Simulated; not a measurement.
**AlFe: from a starting cell to a relaxed one**

The start is a generated trial cell of AlFe in the AFLOW prototype AB_tP4_129_c_c (B11, as in TiCu). A full variable-cell relaxation at zero pressure is run with PBE (plane waves to 420 eV, PAW, scalar-relativistic). The first steps use a coarse 11×11×6 k-mesh.

Input geometry:
```
AlFe
1.0
    2.89202     0.00000     0.00000
    0.00000     2.89202     0.00000
    0.00000     0.00000     5.50945
Al Fe
2 2
Direct
  0.50000   0.00000   0.65000
  0.00000   0.50000   0.35000
  0.50000   0.00000   0.10000
  0.00000   0.50000   0.90000
```
Spin-polarised start, with parallel moments on Fe.

Q: How large is the pressure on the unrelaxed cell, and of which sign?

A: +24.2 GPa (positive: the cell is compressed).

Q: How does the volume per atom move from start to end?

A: +11.8 %, from 11.52 to 12.88 Å³/atom.

Q: How do the shortest distances between atoms change?

A: The closest pairs of elements (up to four, under 3.6 Å), start → end: Fe–Fe 2.32 → 2.50 Å; Al–Fe 2.47 → 2.50 Å; Al–Al 2.63 → 2.76 Å.

Q: What band gap does the relaxed structure have at this level?

A: Zero (metallic).

Q: What magnetic moments remain?

A: Net 0.90 μB/atom, ferromagnetic.

Q: What does it relax into? Give the structure.

A: 
```cif
data_Al2Fe2
_chemical_formula_sum 'Al2 Fe2'
_space_group_name_H-M_alt 'P4/nmm :1'
_space_group_IT_number 129
_space_group_name_Hall 'P 4ab 2ab -1ab'
_cell_length_a 3.00767
_cell_length_b 3.00767
_cell_length_c 5.69356
_cell_angle_alpha 90.000
_cell_angle_beta 90.000
_cell_angle_gamma 90.000
loop_
_space_group_symop_operation_xyz
  'x, y, z'
  '-y+1/2, x+1/2, z'
  '-x, -y, z'
  'y+1/2, -x+1/2, z'
  'x+1/2, -y+1/2, -z'
  '-y, -x, -z'
  '-x+1/2, y+1/2, -z'
  'y, x, -z'
  '-x+1/2, -y+1/2, -z'
  'y, -x, -z'
  'x+1/2, y+1/2, -z'
  '-y, x, -z'
  '-x, y, z'
  'y+1/2, x+1/2, z'
  'x, -y, z'
  '-y+1/2, -x+1/2, z'
loop_
_atom_site_label
_atom_site_type_symbol
_atom_site_symmetry_multiplicity
_atom_site_Wyckoff_symbol
_atom_site_fract_x
_atom_site_fract_y
_atom_site_fract_z
_atom_site_occupancy
Al1 Al 2 c 0.00000 0.50000 0.34551 1
Fe1 Fe 2 c 0.50000 0.00000 0.11570 1
```

The space group stays P4/nmm (No. 129) (the run could not lower it); the end is AFLOW prototype AB_tP4_129_c_c (B11, as in TiCu), with 4 atoms in the primitive magnetic cell. Final values are on a 15×15×8 k-mesh of the relaxed cell. Spin state reached: ferromagnetic (net 0.90 μB/atom), from parallel starting moments; other spin orders were not run from this start.

The run could not lose the symmetry of its start; a randomly shaken copy of 8 atoms returns to this structure.

The relaxed structure here is a generated cell of AlFe: the first start was made by placing the elements on the sites of a structure type, and the end was not matched to a known phase here, so it may be hypothetical. Known forms of AlFe include space group No. 221.
